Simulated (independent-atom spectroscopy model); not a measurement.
X-ray reflectivity of SrTiO₃ / InP

Simulated: specular X-ray reflectivity by Parratt recursion with Névot-Croce roughness and Henke factors; no beam divergence or background; θ is the grazing angle of incidence, not 2θ. Photon energy 8047.8 eV; layers from the top.

| layer | density (g/cm³) | thickness (nm) | roughness of its top (nm) |
| --- | --- | --- | --- |
| SrTiO₃ | 4.81 | 18.7 | 0.61 |
| InP | 4.81 | substrate | 0.66 |

| θ (°) | log₁₀ R |
| --- | --- |
| 0.1 | -0.01 |
| 0.15 | -0.02 |
| 0.2 | -0.03 |
| 0.25 | -0.06 |
| 0.3 | -0.21 |
| 0.35 | -0.99 |
| 0.4 | -1.38 |
| 0.45 | -1.64 |
| 0.5 | -1.96 |
| 0.55 | -2.20 |
| 0.6 | -2.34 |
| 0.65 | -2.50 |
| 0.7 | -2.72 |
| 0.75 | -2.90 |
| 0.8 | -3.00 |
| 0.85 | -3.11 |
| 0.9 | -3.28 |
| 0.95 | -3.45 |
| 1 | -3.56 |
| 1.05 | -3.63 |
| 1.1 | -3.75 |
| 1.15 | -3.92 |
| 1.2 | -4.05 |
| 1.25 | -4.12 |
| 1.3 | -4.20 |
| 1.35 | -4.34 |
| 1.4 | -4.49 |
| 1.45 | -4.59 |
| 1.5 | -4.65 |
| 1.55 | -4.75 |
| 1.6 | -4.90 |
| 1.65 | -5.04 |
| 1.7 | -5.11 |
| 1.75 | -5.18 |
| 1.8 | -5.30 |
| 1.85 | -5.45 |
| 1.9 | -5.57 |
| 1.95 | -5.64 |
| 2 | -5.72 |
| 2.05 | -5.86 |
| 2.1 | -6.01 |
| 2.15 | -6.11 |
| 2.2 | -6.18 |
| 2.25 | -6.28 |
| 2.3 | -6.43 |
| 2.35 | -6.57 |
| 2.4 | -6.66 |
| 2.45 | -6.74 |
| 2.5 | -6.87 |
| 2.55 | -7.02 |
| 2.6 | -7.15 |
| 2.65 | -7.23 |
| 2.7 | -7.33 |
| 2.75 | -7.47 |
| 2.8 | -7.63 |
| 2.85 | -7.74 |
| 2.9 | -7.84 |
| 2.95 | -7.95 |
| 3 | -8.11 |
| 3.05 | -8.25 |

The reflectivity stays below one half from 0.35° on. Away from its ends the grid shows no minima deeper than 0.02 in log₁₀ R, and log₁₀ R is -8.3 at 3.05°.
